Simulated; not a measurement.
SnO2 (CdI2 type, P-3m1) at seven volumes, PBE+D3(BJ) in a plane-wave PAW code, shape and atoms relaxed at each. One row is withheld.

| V (Å³/atom) | P (GPa) | gap on the k-mesh (eV) |
|---|---|---|
| 12.483 | ? | ? |
| 12.895 | 2.60 | 1.70 |
| 13.307 | 1.07 | 1.79 |
| 13.718 | 0.00 | 1.87 |
| 14.130 | -0.73 | 1.95 |
| 14.541 | -1.21 | 2.03 |
| 14.953 | -1.41 | 2.11 |

### Question
Fit the shown pressures and predict the withheld one.

### Answer
P = (3/2)B₀(x^(7/2) − x^(5/2))[1 + (3/4)(B′ − 4)(x − 1)] with x = (V₀/V)^(2/3). Least squares on the six rows gives V₀ = 13.714 Å³/atom, B₀ = 29.7 GPa, B′ = 12.15. At V = 12.483, x = 1.0647 and P = 4.71 GPa. The run itself gave 4.72 GPa.

### Question
Do the same for the gap.

### Answer
A parabola in y = ln(V/V₀) gives E_g = 1.87 + (2.7)y + (0)y² eV; at y = -0.0940 that is 1.61 eV. The run gave 1.61 eV.

A made-up cell: these elements were put on the sites of a structure type; neither database checked (COD, Materials Project) lists it. It is not the phase usual at ambient conditions (space group No. 136). The PBE+D3(BJ) relaxation kept the symmetry of its start; phonons on a q-mesh show no instability. Spin–orbit coupling is left out wherever it is not named.

Potentials: the later of the program's two PAW sets.
